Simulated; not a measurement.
Consider the following.

Sn:
```xyz
2
Lattice="3.2890 0.0000 0.0000 -1.6445 2.8484 0.0000 0.0000 0.0000 5.6014" Properties=species:S:1:pos:R:3 pbc="T T T"
Sn     0.0000     1.8989     4.2010
Sn     1.6445     0.9495     1.4003
```

This is the PBEsol-relaxed structure.

Question: All from PBEsol in a plane-wave PAW code, unless another level is named. Estimate the density of states at the Fermi level.

Answer: 0.50 states/eV per atom (mean over ±0.08 eV).

Question: Predict the gap with spin–orbit coupling.

Answer: none (metallic).

Space group P6_3/mmc (hcp (Mg type)). The start of the workflow was typed in or built on a structure type; neither database checked (COD, Materials Project) lists it. It is not the phase usual at ambient conditions (space group No. 141). The PBEsol relaxation kept the symmetry of its start; of distortions, only those at the zone centre were tested. Scalar-relativistic: spin–orbit coupling is off unless named, which matters more the heavier the elements.

Potentials: the earlier of the program's two PAW sets. The files were generated under PBE; for other functionals the program regenerates the frozen cores, and for LDA and PBEsol the local potential too.
